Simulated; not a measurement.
A run. Input:

Input:
```yaml
crystal:
  lattice:
    - [0.0, 2.78648, 2.78648]
    - [2.78648, 0.0, 2.78648]
    - [2.78648, 2.78648, 0.0]
  atoms:
    - { symbol: La, position: [0.0, 0.0, 0.0] }
    - { symbol: H, position: [0.5, 0.5, 0.5] }
    - { symbol: H, position: [0.75, 0.75, 0.75] }
    - { symbol: H, position: [0.25, 0.25, 0.25] }
kpoints:
  mp_grid: { grid: [9, 9, 9] }
  band_path:
    path:
      - [[0.0, 0.0, 0.0], [0.5, 0.0, 0.5], [0.625, 0.25, 0.625]]  # Γ-X-U
      - [[0.375, 0.375, 0.75], [0.0, 0.0, 0.0], [0.5, 0.5, 0.5], [0.5, 0.25, 0.75], [0.5, 0.0, 0.5]]  # K-Γ-L-W-X
      - [VBM, CBM]
    npoints: 18
hamiltonian:
  xc: r2scan
  pseudopotentials: { kind: paw }
scf:
  n_extra_bands: 8
  convergence: { dr2_threshold: 0.0000000001 }
  occupations: { method: fixed }
checkpoint: { write: static.run }
output:
  forces: true
  stress: true
  eigenvalues: true
  cutoff_correction: 700 eV
  dos:
    e_range: [-15.0, 12.0]
    de: 0.05
    nscf_kmesh: { grid: [13, 13, 13] }
    projected: { site_lists: { cell: [H, La] } }
```

Output (shortened):

```
La: projections on atomic orbitals take those of the free atom [Kr 4d10] 4f0 5s2 5p6 5d1 6s2, of charge +0.00 (hamiltonian.pseudopotentials.projection_atoms) …
Pseudopotential: La, paw, valence charge 11
Pseudopotential: H, paw, valence charge 1
Functional definition: r2SCAN
Crystal: 4 atoms, lattice volume = 43.271 Å³
Basis set: ecut = 500 eV, 1067 PW (Γ), exchange–correlation on 120×120×120 points (64 copies of the dense FFT grid, shifted against one another)
Bands: 15, of which v1, the nominal top of the filled ones, is band 7 counted from 1 (6 counted from 0)
Symmetry: 48 space group operations
Space group: Fm-3m (ITA 225), of the structure as read, at distance tolerance 3.5e-5 Å
k-points: 35 of 729
SCF iter   1: F=—  HF=-6315.158472 eV  |F-HF|=—  |Δ(HF+E_count)|=         —  Δρ=9.84e-3  dr2=5.11e-2  dr2_τ=8.35e-3  ethr=1.77e-3  ⟨swp⟩=3.9  Hψ=2142  notcnv=0  defer=155
preconditioner: auto → none
SCF iter   2: F=—  HF=-6315.225207 eV  |F-HF|=—  |Δ(HF+E_count)|=   6.67e-2  Δρ=3.12e-3  dr2=2.84e-3  dr2_τ=4.45e-4  ethr=3.65e-4  ⟨swp⟩=3.0  Hψ=1261  notcnv=0  defer=107
SCF iter   3: F=—  HF=-6315.226479 eV  |F-HF|=—  |Δ(HF+E_count)|=   1.27e-3  Δρ=1.13e-3  dr2=3.15e-4  dr2_τ=1.82e-5  ethr=2.03e-5  ⟨swp⟩=2.3  Hψ=636  notcnv=0  defer=209
SCF iter   4: F=—  HF=-6315.226829 eV  |F-HF|=—  |Δ(HF+E_count)|=   3.50e-4  Δρ=1.91e-4  dr2=9.39e-6  dr2_τ=3.83e-7  ethr=2.25e-6  ⟨swp⟩=2.3  Hψ=674  notcnv=0  defer=209
SCF iter   5: F=—  HF=-6315.226840 eV  |F-HF|=—  |Δ(HF+E_count)|=   1.17e-5  Δρ=3.70e-5  dr2=4.96e-7  dr2_τ=1.00e-8  ethr=6.71e-8  ⟨swp⟩=2.1  Hψ=680  notcnv=0  defer=86
SCF iter   6: F=—  HF=-6315.226840 eV  |F-HF|=—  |Δ(HF+E_count)|=   4.36e-7  Δρ=1.08e-5  dr2=2.74e-8  dr2_τ=1.80e-9  ethr=3.54e-9  ⟨swp⟩=2.2  Hψ=596  notcnv=0  defer=71
SCF iter   7: F=-6315.226840 eV  HF=-6315.226840 eV  |F-HF|=9.00e-11  |Δ(HF+E_count)|=  5.58e-10  Δρ=5.20e-7  dr2=9.50e-11  dr2_τ=6.42e-12  ethr=1.00e-12  ⟨swp⟩=8.3  Hψ=2990  notcnv=0
SCF 1 converged in 7 iterations: F = -6315.226840 eV  dr2 = 9.50e-11
NSCF: frozen V_eff on 16 k-points
NSCF: frozen V_eff on 16 k-points
NSCF: frozen V_eff on 15 k-points
NSCF: frozen V_eff on 5 k-points
NSCF: frozen V_eff on 5 k-points
NSCF: frozen V_eff on 5 k-points
NSCF: frozen V_eff on 5 k-points
NSCF: frozen V_eff on 2 k-points
NSCF: frozen V_eff on 129 k-points
NSCF: frozen V_eff on 84 k-points
SCF converged after 7 iterations
Free energy (F): -6315.226840 eV
Harris-Foulkes:  -6315.226840 eV  (|F-HF|=9.00e-11)
Internal energy: -6315.226840 eV  (E = F + TS)
E sigma→0 (E₀):  -6315.226840 eV
Estimated correction to a cutoff of 700 eV: -0.002978 eV
Fermi energy:    10.924865 eV
--- Per-component energies (eV) ---
  E_band       = -54.708352
  E_kinetic    = 232.452517
  E_local      = -326.203092  (includes V_loc(G=0)·N_el)
  E_nonlocal   = 98.879983
  E_hartree    = 97.638167
  E_xc         = -160.285425
  E_vxc        = -198.854175  (∫ρ·V_xc dr)
  E_paw        = -5439.771457  (= ΣΔE_a)
  E_vpaw       = -65.684648  (= ΣTr[D̂ρ^β])
  E_aug_tail   = -0.001335  (compensation charges beyond the density's cutoff)
  E_vtau       = 9.426027  (kinetic-family band-sum trace: ∫τ·v_τ [+ j·A + Jᵃ·Aᵃ] dr)
  E_ewald      = -818.004712
  E_core_change = 0.068512  (= ΣΔE_core)
  E_smearing   =  0.000000  (= −TS)
  E_closure    = 0.000000  (closes the sum)
  Σ components = -6315.226840   (vs F -6315.226840, Δ=0.00e0)
  [band-id]    e_kinetic+e_local+e_nonlocal+2·e_hartree+e_vxc+e_vpaw+e_augmentation_tail+e_vtau = -54.708388   (vs E_band -54.708352, Δ=-3.53e-5)
--- Forces (eV/Å), atoms counted from 1 ---
  atom   1  La     0.00000000     0.00000000     0.00000000
  atom   2  H      0.00000000     0.00000000     0.00000000
  atom   3  H      0.00000000     0.00000000     0.00000000
  atom   4  H      0.00000000     0.00000000     0.00000000
  max |Σ_I F_I| component: 4.34e-19 eV/Å
--- Stress (GPa, compression-positive) ---
       -0.022198       0.000000       0.000000
        0.000000      -0.022198       0.000000
        0.000000       0.000000      -0.022198
  P = ⅓ Tr σ = -0.0222 GPa (-0.222 kbar)
--- Band table (eV; the first three rows and the last of 35) ---
  k-point 0: bands = ["-23.9205", "-6.7080", "-6.7080", "-6.7080", "2.3437", "7.3361", "10.9249", "11.2093", "11.2093", "11.2093", "12.1625", "12.1625", "12.1625", "12.7889", "12.7889"]
  k-point 1: bands = ["-23.9054", "-6.8639", "-6.7227", "-6.7227", "2.6513", "6.9450", "10.3178", "11.3000", "11.3000", "11.7308", "12.1423", "12.1423", "12.5479", "12.7872", "12.7872"]
  k-point 2: bands = ["-23.8669", "-7.2303", "-6.7594", "-6.7594", "3.4002", "6.3309", "9.3690", "11.3898", "11.3898", "12.1387", "12.1387", "12.3844", "12.7487", "12.7487", "12.7948"]
  k-point 34: bands = ["-23.7491", "-7.5332", "-7.3718", "-7.0555", "5.6990", "5.7363", "6.1619", "11.5087", "12.2935", "12.3157", "12.5595", "12.6151", "12.6186", "12.6702", "13.4762"]
```

Cost: around 18 core-seconds (rough) on shared cores.

The workflow started from a Materials Project entry (that database holds measured and hypothetical structures alike); the Crystallography Open Database copy checked does not list it. Whether it is the stable phase at ambient conditions was not checked. The r²SCAN relaxation kept the symmetry of its start; its stability against distortions is not shown here. Spin–orbit coupling is left out wherever it is not named.

Potentials: the later of the program's two PAW sets.

The program is a plane-wave DFT code.
